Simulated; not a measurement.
**zincblende-structured AcTe**

Computed with an electronic-structure code (plane waves, PAW, 600 eV cutoff): PBEsol, scalar-relativistic, no spin polarisation, Γ-centred 8×8×8 mesh, 0.05 eV Gaussian smearing. The datasets are the program's generated set soft_2.

```yaml
crystal:
  lattice:
    - [0.00000, 3.68549, 3.68549]
    - [3.68549, 0.00000, 3.68549]
    - [3.68549, 3.68549, 0.00000]
  atoms:
    - { symbol: Ac, position: [0.00000, 0.00000, 0.00000] }
    - { symbol: Te, position: [0.25000, 0.25000, 0.25000] }
```

The start was a prototype's sites filled with these elements, not a measured cell.

The cell is relaxed to zero pressure at this level.

The cell has space group F-43m (read at 0.01 Å). In it the stress is 0.01, 0.01, 0.01, 0.00, 0.00, 0.00 GPa and the largest force component 0.000 eV/Å. Each change below starts from this cell, without further relaxation. Stress is in GPa, positive in compression, in the order xx, yy, zz, yz, xz, xy; energies are counted from the cell above and are free energies with the smearing's entropy, which match forces and stress in a metal.

One atom was moved along a Cartesian axis, and these forces appeared. Which atom, and about how far?
| atom | Fx (eV/Å) | Fy | Fz |
| --- | --- | --- | --- |
| Ac1 | 0.000 | 0.000 | -0.093 |
| Te2 | 0.000 | 0.000 | 0.093 |

Atom 1 (Ac) is moved by 0.02 Å along z; the energy changes by 0.9 meV per cell. Moving the other atom the opposite way is the same thing.

A single strain component, atoms carried along, gave the stress -0.87, -1.20, -0.87, 0.00, 0.00, 0.00. Which component, and about how large?

An engineering strain of 3 % in yy; the energy changes by 11.2 meV per cell.

Spin–orbit coupling, which matters for such heavy elements, is left out. The cell is a metal with an odd number of electrons, and spin polarisation wasn't tried.

Timing: 3 timed runs behind this (PBEsol single point; inputs of 2 atoms) needed 7.5 to 18 s of wall time each, on 4 threads (processor not recorded). The program was a development build.
